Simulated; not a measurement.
Kick test of a cell of SmAu₃

The structure comes from a generated guess, relaxed at this level; another structure or a mixture of phases may lie lower.

Theory: DFT PBE, scalar-relativistic, plane waves, PAW, and for the lanthanide a 4f-in-core norm-conserving potential. Settings: cutoff 690 eV, Γ-centred mesh 6×6×6 on the computed 8-atom cell, Gaussian smearing of 0.10 eV; no spin polarisation.

The cell below (8 atoms, space group Pm-3n (No. 223)) is relaxed within its symmetry.

```yaml
crystal:
  lattice:
    - [5.52724, 0.00000, 0.00000]
    - [0.00000, 5.52724, 0.00000]
    - [0.00000, 0.00000, 5.52724]
  atoms:
    - { symbol: Sm, position: [0.00000, 0.00000, 0.00000] }
    - { symbol: Sm, position: [0.50000, 0.50000, 0.50000] }
    - { symbol: Au, position: [0.25000, 0.00000, 0.50000] }
    - { symbol: Au, position: [0.75000, 0.00000, 0.50000] }
    - { symbol: Au, position: [0.50000, 0.25000, 0.00000] }
    - { symbol: Au, position: [0.50000, 0.75000, 0.00000] }
    - { symbol: Au, position: [0.00000, 0.50000, 0.25000] }
    - { symbol: Au, position: [0.00000, 0.50000, 0.75000] }
```

For the test it was strained at random (σ = 1.5 % a component), the atoms were moved at random (σ = 0.05 Å), and all was relaxed again on a coarse 4×4×4 mesh (in the run’s order of axes) with 0.20 eV smearing, with no symmetry imposed.

These runs have no spin–orbit coupling, which can matter for Au.

Question: Does it come back?

Answer: It doesn't return. The energy falls by 20 meV/atom on that mesh, the volume changes by -0.2 %, and the end has space group R-3c (No. 167) at a loose tolerance. Relaxed again on a 6×6×6 mesh with 0.10 eV smearing, the new structure lies 17 meV/atom below the first (mesh in the axes of the run's cell; the cell below is made exact in the group named). Space group R-3c (No. 167), trigonal, a = 8.277 Å, c = 8.513 Å. Sm has 12 Au at 3.11–3.12 Å and 2 Sm at 4.26 Å; Au is surrounded by 4 Au at 2.81–2.95 Å, 4 Sm at 3.11–3.12 Å and 4 Au at 3.34 Å.

```cif
data_structure
_symmetry_space_group_name_H-M 'R-3c:H'
_symmetry_Int_Tables_number 167
_cell_length_a 8.2772
_cell_length_b 8.2772
_cell_length_c 8.5130
_cell_angle_alpha 90.000
_cell_angle_beta 90.000
_cell_angle_gamma 120.000
_cell_volume 505.10
loop_
_atom_site_label
_atom_site_type_symbol
_atom_site_symmetry_multiplicity
_atom_site_Wyckoff_symbol
_atom_site_fract_x
_atom_site_fract_y
_atom_site_fract_z
_atom_site_occupancy
Sm1 Sm 6 b 0.00000 0.00000 0.50000 1
Au1 Au 18 e 0.94293 0.60959 0.58333 1
```

The lanthanide is trivalent by construction, without f bands, f moments or other valences.

Wall time of the runs with 8 atoms in the input, where recorded: PBE single point, 6 s; PBE cell relaxation (3 runs), 56 s to 5 min each. They ran on one thread of AMD EPYC 9R45 (Zen 5). Launch command: `dft run input.yaml --threads 1 --pin off --max-ram 2816MiB --backend cpu --events-out ev --progress --plain --runs-dir out`. Each time covers all that its run computed. The hosts were shared with other jobs. The program was a development build.
